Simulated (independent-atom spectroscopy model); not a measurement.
Simulated without chemical shifts from Dirac-Slater cross sections, dipole angular factors and TPP-2M paths; analyser transmission is flat. The TPP-2M gap parameter is set to 0, which shortens the paths if the solid is an insulator. At this photon energy non-dipole terms are ignored and TPP-2M is extrapolated. Listed are full shells bound by more than 14 eV, with kinetic energy above 150 eV and area above 1 % of the strongest (a doublet is listed only if both partners pass the cuts on binding and kinetic energy, and then whole if its stronger partner passes 1 %); Auger lines and the 2s levels of N, O and F are left out, and shallow levels are bands in real solids. Conditions: photon energy 5414.7 eV, 60° between source and analyser; density 7.392 g/cm³.

**Question.** Which composition gives this spectrum?

```csv
binding energy (eV),relative intensity
20.1,2.2
21.6,1.2
38.9,2.5
48.0,4.8
60.8,3.8
63.0,2.7
63.8,3.1
95.2,2.6
134.2,3.0
136.0,2.1
270.0,17.9
280.3,9.8
296.3,25.2
311.9,18.8
358.7,16.2
495.8,27.4
532.0,13.7
577.8,14.5
691.1,11.9
1940.0,96.0
2007.0,51.8
2040.0,100.0
2116.0,72.7
2216.0,63.7
2551.0,75.4
2909.0,34.1
3174.0,22.3
```

In this model the signal per atom, relative to the largest, is 0.480 for the peak at 1940.0, 1.00 for the peak at 2040.0, 0.0342 for the peak at 532.0.

A. Sr₂IrO₄
B. Sr₅Ir₆O₁₈
C. Sr₄IrO₆
D. Sr₃Ir₂O₇

**Answer.** A. Assignments: 20.1 Sr 4p3/2, 21.6 Sr 4p1/2, 38.9 Sr 4s, 48.0 Ir 5p3/2, 60.8 Ir 4f7/2, 63.0 Ir 5p1/2, 63.8 Ir 4f5/2, 95.2 Ir 5s, 134.2 Sr 3d5/2, 136.0 Sr 3d3/2, 270.0 Sr 3p3/2, 280.3 Sr 3p1/2, 296.3 Ir 4d5/2, 311.9 Ir 4d3/2, 358.7 Sr 3s, 495.8 Ir 4p3/2, 532.0 O 1s, 577.8 Ir 4p1/2, 691.1 Ir 4s, 1940.0 Sr 2p3/2, 2007.0 Sr 2p1/2, 2040.0 Ir 3d5/2, 2116.0 Ir 3d3/2, 2216.0 Sr 2s, 2551.0 Ir 3p3/2, 2909.0 Ir 3p1/2, 3174.0 Ir 3s. Intensity over signal per atom gives Sr 96.0/0.480 ≈ 200, Ir 100.0/1.00 ≈ 100, O 13.7/0.0342 ≈ 400, in the ratio 2 : 1 : 4.
